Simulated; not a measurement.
A plane-wave DFT run (scalar-relativistic PAW potentials unless the input names others): input and command.

```yaml
crystal:
  lattice:
    - [7.4401227909, 0.0, 0.0]
    - [0.0, 7.4401227909, 0.0]
    - [0.0, 0.0, 4.2371946643]
  atoms:
    - { symbol: "Y", position: [0.5, 0.5, 0.0] }
    - { symbol: "Y", position: [0.0, 0.0, 0.5] }
    - { symbol: Si, position: [0.7913155779, 0.2086844221, 0.0] }
    - { symbol: Si, position: [0.2086844221, 0.7913155779, 0.0] }
    - { symbol: Si, position: [0.7086844221, 0.7086844221, 0.5] }
    - { symbol: Si, position: [0.2913155779, 0.2913155779, 0.5] }
    - { symbol: Re, position: [0.905387787, 0.6531448712, 0.0051016626] }
    - { symbol: Re, position: [0.594612213, 0.1531448712, 0.5051016626] }
    - { symbol: Re, position: [0.3468551288, 0.094612213, -0.0051016626] }
    - { symbol: Re, position: [0.6531448712, 0.905387787, -0.0051016626] }
    - { symbol: Re, position: [0.8468551288, 0.405387787, 0.4948983374] }
    - { symbol: Re, position: [0.1531448712, 0.594612213, 0.4948983374] }
    - { symbol: Re, position: [0.094612213, 0.3468551288, 0.0051016626] }
    - { symbol: Re, position: [0.405387787, 0.8468551288, 0.5051016626] }
basis:
  ecutwfc: 420
kpoints:
  mp_grid: { grid: [6, 6, 10] }
  KSPACING: 60
hamiltonian:
  xc: pbe
scf:
  occupations: { method: gaussian, width: 0.1 }
  max_iter: 75
output:
  forces: true
  eigenvalues: true
  stress: true
```

```bash
dft run input.yaml --threads 2 --pin off --max-ram 3584MiB --backend cpu --events-out ev --progress --plain --runs-dir out
```

Question: Will this input run?

Answer: The program refuses it, because of a keyword of another program (kpoints.KSPACING: not typed → 60). Without that key it is accepted.

Abridged log:
```
Error: YAML parse error: error: line 25 column 3: unknown field `KSPACING`, expected one of mp_grid, list, band_path, initial_grid, further_shifts
  --> <input>:25:3
   |
23 | kpoints:
24 |   mp_grid: { grid: [6, 6, 10] }
25 |   KSPACING: 60
   |   ^ unknown field `KSPACING`, expected one of mp_grid, list, band_path, initial_grid, further_shifts
26 | hamiltonian:
27 |   xc: pbe
   |
```